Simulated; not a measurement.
A starting guess for BeTe:

```yaml
crystal:
  lattice:
    - [0.00000, 2.62376, 2.62376]
    - [2.62376, 0.00000, 2.62376]
    - [2.62376, 2.62376, 0.00000]
  atoms:
    - { symbol: Be, position: [0.00000, 0.00000, 0.00000] }
    - { symbol: Te, position: [0.50000, 0.50000, 0.50000] }
```

**Question.** What pressure does PBE in a plane-wave PAW code find here?

**Answer.** 4.8 GPa.

**Question.** Cell and atoms are relaxed under the start's symmetry. What changes?

**Answer.** The volume grows by 6.4 % and the energy changes by -16 meV/atom; space group Fm-3m. Structure at the end of this first relaxation, on a coarse k-mesh:
```yaml
crystal:
  lattice:
    - [0.00000, 2.67840, 2.67840]
    - [2.67840, 0.00000, 2.67840]
    - [2.67840, 2.67840, 0.00000]
  atoms:
    - { symbol: Be, position: [0.00000, 0.00000, 0.00000] }
    - { symbol: Te, position: [0.50000, 0.50000, 0.50000] }
```

The start of the workflow was typed in or built on a structure type; neither database checked (COD, Materials Project) lists it. COD files the formula under space group No. 216, the zinc-blende structure, which is BeTe's ambient phase. This cell is a hypothetical rocksalt form. Symmetry was held in the PBE relaxation; its stability against distortions is not shown here. Spin–orbit coupling is left out wherever it is not named.

Potentials: the later of the program's two PAW sets.
